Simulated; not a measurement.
ThTe₂ in the fluorite structure

Level of theory: DFT, PBEsol, scalar-relativistic, no spin polarisation; plane waves to 420 eV with PAW datasets, Γ-centred 8×8×8 mesh, 0.05 eV Gaussian smearing. The datasets are the program's generated set soft_2.

```
CELL_PARAMETERS angstrom
0.00000 3.71746 3.71746
3.71746 0.00000 3.71746
3.71746 3.71746 0.00000
ATOMIC_POSITIONS crystal
Th 0.00000 0.00000 0.00000
Te 0.25000 0.25000 0.25000
Te 0.75000 0.75000 0.75000
```

This is a trial structure made by placing the elements on a prototype's sites, so it needn't be the stable form.

Cell and atoms are those of this level's equilibrium.

Elastic constants come from the stress of slightly strained cells with relaxed atoms, in GPa, Voigt order xx, yy, zz, yz, xz, xy in the Cartesian frame of the vectors above.

```
114.06  35.86  35.86   0.00   0.00   0.00
 35.86 114.06  35.86   0.00   0.00   0.00
 35.86  35.86 114.06   0.00   0.00   0.00
  0.00   0.00   0.00   2.35   0.00   0.00
  0.00   0.00   0.00   0.00   2.35   0.00
  0.00   0.00   0.00   0.00   0.00   2.35
```

Q: Work out the Voigt, Reuss and Hill moduli.

A: Voigt: K = (C11 + C22 + C33 + 2(C12 + C13 + C23))/9 = 62 GPa, G = (C11 + C22 + C33 − C12 − C13 − C23 + 3(C44 + C55 + C66))/15 = 17.0 GPa. Reuss, from the compliances S = C⁻¹: K = 62 GPa, G = 3.8 GPa. Hill means: K = 62 GPa, G = 10.4 GPa.

Q: And Young's modulus, Poisson's ratio, Pugh's ratio and the anisotropy?

A: E = 9KG/(3K + G) = 30 GPa, ν = (3K − 2G)/(6K + 2G) = 0.42, K/G = 5.95 (large because the crystal is close to a shear instability, so Pugh's rule says nothing here), universal anisotropy index 5G_V/G_R + K_V/K_R − 6 = 17.6. The eigenvalues of C are 2.4, 2.4, 2.4, 78, 78, 186 GPa, all positive, but the least is small beside K: G and all that follows from it hang on a small difference and are uncertain.

Voigt's and Reuss's shear moduli differ by over a factor of two, so their mean gives no reliable sound velocity or Debye temperature.

For a cubic crystal three numbers say it all: C11 = 114.1, C12 = 35.9, C44 = 2.3 GPa. K = (C11 + 2C12)/3 = 61.9 GPa. The two shear moduli are C44 and C′ = (C11 − C12)/2 = 39.1 GPa, so Zener's ratio C44/C′ is 0.06: the crystal is stiffest along ⟨100⟩ and softest along ⟨111⟩. The Cauchy pressure C12 − C44 is 34 GPa; pair forces would make it zero if every atom sat on a centre of inversion, which isn't so here, so internal relaxation also enters.

The equation of state, an independent route, gives B0 = 62 GPa, against 62 GPa here.

It took roughly 2.4 core-minutes on a shared host.

These numbers lack spin–orbit coupling.
